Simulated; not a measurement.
Sheets of one type (P-4m2), the unnamed program at the r²SCAN+D4 level (PAW); HSE06 gaps on those cells.

| layer | a (Å) | thickness (Å) |
|---|---|---|
| Ge | 5.649 | 0.28 |
| P | 4.830 | 1.40 |
| Sn | 6.631 | 0.51 |
| As | 5.332 | 1.52 |
| Bi | ___ | ___ |

Problem. What belongs in the gaps?

Solution. 
- Bi, a (Å): 6.745
- Bi, thickness (Å): 2.09

All cells were relaxed under the symmetry of their starts (and spin orders); stability against distortions was not tested throughout. Spin–orbit coupling is left out wherever it is not named. Constructed layers (a layer type filled with these elements): Ge, P-4m2 layer; P, P-4m2 layer; Sn, P-4m2 layer; As, P-4m2 layer; Bi, P-4m2 layer.

Potentials: the later of the program's two PAW sets.
